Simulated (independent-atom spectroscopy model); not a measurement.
X-ray fluorescence of Sr₂RuN₃

Material: Sr₂RuN₃, density 5.399 g/cm³ (from a DFT-relaxed cell). Calculated with the Sherman equation for a thick sample under monochromatic light: primary fluorescence only, ideal detector. Only a fixed set of main lines is modelled (Kα, Kβ; from Sc Lℓ, Lη, Lα, Lβ1-4,6,15, Lγ1-3; from Gd Mα and Mβ, which are rough), and Siegbahn partners within 80 eV are merged at their weighted mean. Lines under 1 keV or 0.3 % are left out.

Conditions: 15 keV photons, incidence 60°, take-off 40° from the surface.

| energy (keV) | assignment | relative intensity | depth (μm) |
| --- | --- | --- | --- |
| 1.582 | Sr Lℓ | 2.7 | 0.84 |
| 1.649 | Sr Lη | 1.3 | 0.93 |
| 1.806 | Sr Lα1,2 | 94.4 | 1.2 |
| 1.872 | Sr Lβ1 | 49.6 | 1.3 |
| 1.902 | Sr Lβ6 | 0.63 | 1.3 |
| 1.943 | Sr Lβ3,4 | 7.6 | 0.59 |
| 2.196 | Sr Lγ2,3 | 1.0 | 0.61 |
| 2.253 | Ru Lℓ | 2.7 | 0.58 |
| 2.382 | Ru Lη | 0.91 | 0.67 |
| 2.558 | Ru Lα1,2 | 100.0 | 0.80 |
| 2.683 | Ru Lβ1 | 39.9 | 0.90 |
| 2.755 | Ru Lβ3,4 | 21.8 | 0.96 |
| 2.763 | Ru Lβ6 | 0.82 | 0.97 |
| 2.836 | Ru Lβ2,15 | 7.1 | 1.0 |
| 2.965 | Ru Lγ1 | 2.2 | 0.87 |
| 3.181 | Ru Lγ2,3 | 3.5 | 0.92 |

The depth is the 1/e sampling depth of each line in this geometry.

Question: How do the shares of the listed intensity compare with the atomic fractions?

Answer: Ru: 53.2 % of the intensity, 16.7 % of the atoms; Sr: 46.8 % of the intensity, 33.3 % of the atoms. Excitation, fluorescence yield and absorption in the matrix differ from line to line. No peak is listed for N (not excited, outside the range or under the cut).
